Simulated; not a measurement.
Relaxed-ion elastic tensor of Zn3N2 (anti-bixbyite, Ia-3) in GPa (Voigt order), r²SCAN in a plane-wave PAW code; density 6.49 g/cm³, 11.47 Å³ per atom.

|  | 1 | 2 | 3 | 4 | 5 | 6 |
|---|---|---|---|---|---|---|
| 1 | 223 | 117 | 117 | 0.0 | 0.0 | 0.0 |
| 2 | 117 | 223 | 117 | 0.0 | 0.0 | 0.0 |
| 3 | 117 | 117 | 223 | 0.0 | 0.0 | 0.0 |
| 4 | 0.0 | 0.0 | 0.0 | 75.6 | 0.0 | 0.0 |
| 5 | 0.0 | 0.0 | 0.0 | 0.0 | 75.6 | 0.0 |
| 6 | 0.0 | 0.0 | 0.0 | 0.0 | 0.0 | 75.6 |

### Question
Is the crystal mechanically stable?

### Answer
Yes: the smallest eigenvalue of C is 75.6 GPa.

### Question
Work out the Voigt, Reuss and Hill averages.

### Answer
K_V = 152, K_R = 152, K_H = 152; G_V = 66.6, G_R = 64.7, G_H = 65.6 GPa.

### Question
Give Young's modulus, Poisson's ratio, Pugh's ratio and the universal anisotropy index.

### Answer
E = 9KG/(3K + G) = 172 GPa; ν = 0.31; K/G = 2.32 (ductile by the Pugh limit of 1.75); A_U = 5G_V/G_R + K_V/K_R − 6 = 0.15.

### Question
Estimate the sound speeds and the Debye temperature.

### Answer
v_l = √((K + 4G/3)/ρ) = 6070 m/s, v_t = √(G/ρ) = 3180 m/s, mean 3560 m/s; Θ = (h/k)(3n/4πV)^(1/3) v_m = 470 K.

### Question
Give the Zener ratio and Young's modulus along [100], [110] and [111].

### Answer
A = 2C44/(C11 − C12) = 1.42; 1/E = S11 − 2(S11 − S12 − S44/2)Γ with Γ = 0, 1/4, 1/3 gives 143, 178, 195 GPa.

### Question
Solve the Christoffel equation for the three sound speeds along [100], [110], [111].

### Answer
Eigenvalues of C_ijkl n_j n_l equal ρv². In km/s, slowest first: [100] 3.41, 3.41, 5.86; [110] 2.86, 3.41, 6.15; [111] 3.06, 3.06, 6.24.

Symmetry was held in the r²SCAN relaxation.

Potentials: the later of the program's two PAW sets.
